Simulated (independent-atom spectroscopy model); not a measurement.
Simulated without chemical shifts from Dirac-Slater cross sections, dipole angular factors and TPP-2M paths; analyser transmission is flat. The TPP-2M gap parameter is set to 0, which shortens the paths if the solid is an insulator. Listed are full shells bound by more than 14 eV, with kinetic energy above 150 eV and area above 1 % of the strongest (a doublet is listed only if both partners pass the cuts on binding and kinetic energy, and then whole if its stronger partner passes 1 %); Auger lines and the 2s levels of N, O and F are left out, and shallow levels are bands in real solids. Conditions: photon energy 1486.7 eV, 54.7° between source and analyser; density 3.604 g/cm³.

Task: Every element of the compound shows at least one peak. Which elements are present, and in what ratio?

```tsv
binding energy (eV)	relative intensity
26.3	4.7
47.2	23.8
49.3	3.7
49.9	1.6
82.3	11.1
88.6	6.4
153.6	60.4
162.5	46.4
163.6	23.7
230.9	58.5
293.2	20.2
333.5	9.0
414.2	7.2
638.7	100.0
649.9	51.3
769.1	42.4
1292.0	72.6
1303.0	30.8
1333.0	44.7
```

In this model the signal per atom, relative to the largest, is 1.00 for the peak at 1292.0, 0.459 for the peak at 638.7, 0.212 for the peak at 1303.0, 0.101 for the peak at 230.9.

Result: DyMg₂Mn₃S₈. Assignments: 26.3 Dy 5p, 47.2 Mn 3p, 49.3 Mg 2p, 49.9 Dy 5s, 82.3 Mn 3s, 88.6 Mg 2s, 153.6 Dy 4d, 162.5 S 2p3/2, 163.6 S 2p1/2, 230.9 S 2s, 293.2 Dy 4p3/2, 333.5 Dy 4p1/2, 414.2 Dy 4s, 638.7 Mn 2p3/2, 649.9 Mn 2p1/2, 769.1 Mn 2s, 1292.0 Dy 3d5/2, 1303.0 Mg 1s, 1333.0 Dy 3d3/2. Intensity over signal per atom gives Dy 72.6/1.00 ≈ 73, Mn 100.0/0.459 ≈ 220, Mg 30.8/0.212 ≈ 150, S 58.5/0.101 ≈ 580, in the ratio 1 : 3 : 2 : 8.
